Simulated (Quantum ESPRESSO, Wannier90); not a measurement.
SnSe (Cmcm): Wannier90 run

Materials Project entry mp-2168; symmetrised, unrelaxed at this level. COD (Crystallography Open Database) has the formula in 3 space groups, this one among them (matched by group alone). Method: PBEsol plane waves in Quantum ESPRESSO 7.5 (PseudoDojo norm-conserving files, 69 Ry, spinors with spin-orbit coupling), Bloch states on a 4×4×4 mesh through Γ, Wannier90 4.0.1. Density: 8×8×8 mesh, Gaussian smearing 0.01 Ry. With spin-orbit coupling a semilocal functional can close or falsely invert a small gap; the band order was not checked against a better method. The gap is small at this level and was sampled on the meshes and a path alone.

```
begin unit_cell_cart
ang
    0.0000000000    0.0000000000    4.2599400000
   -4.2706600000    0.0000000000    0.0000000000
    2.1353300000   -6.0240350000    0.0000000000
end unit_cell_cart
mp_grid = 4 4 4
```

Problem. Which shells of neighbouring k-points and which b-vectors and weights does Wannier90 pick for this cell and mesh?

Solution. 
```
 *---------------------------------- K-MESH ----------------------------------*
 +----------------------------------------------------------------------------+
 |                    Distance to Nearest-Neighbour Shells                    |
 |                    ------------------------------------                    |
 |          Shell             Distance (Ang^-1)          Multiplicity         |
 |          -----             -----------------          ------------         |
 |             1                   0.260755                      2            |
 |             2                   0.368737                      2            |
 |             3                   0.390235                      4            |
 |             4                   0.451619                      4            |
 |             5                   0.521510                      2            |
 |             6                   0.536889                      8            |
 |             7                   0.536907                      4            |
 |             8                   0.638701                      4            |
       ... (lines left out)
 +----------------------------------------------------------------------------+
 | The b-vectors are chosen automatically                                     |
 | The following shells are used:                       1,  2,  3             |
 +----------------------------------------------------------------------------+
 |                        Shell   # Nearest-Neighbours                        |
 |                        -----   --------------------                        |
 |                          1               2                                 |
 |                          2               2                                 |
 |                          3               4                                 |
 +----------------------------------------------------------------------------+
 | Completeness relation is fully satisfied [Eq. (B1), PRB 56, 12847 (1997)]  |
 +----------------------------------------------------------------------------+
 |                  b_k Vectors (Ang^-1) and Weights (Ang^2)                  |
 |                  ----------------------------------------                  |
 |            No.         b_k(x)      b_k(y)      b_k(z)        w_b           |
 |            ---        --------------------------------     --------        |
 |             1         0.000000   -0.260755    0.000000     6.429713        |
 |             2         0.000000    0.260755    0.000000     6.429713        |
 |             3         0.000000    0.000000    0.368737     3.677369        |
 |             4         0.000000    0.000000   -0.368737     3.677369        |
 |             5        -0.367811   -0.130377    0.000000     1.847950        |
 |             6        -0.367811    0.130377    0.000000     1.847950        |
 |             7         0.367811    0.130377    0.000000     1.847950        |
 |             8         0.367811   -0.130377    0.000000     1.847950        |
```
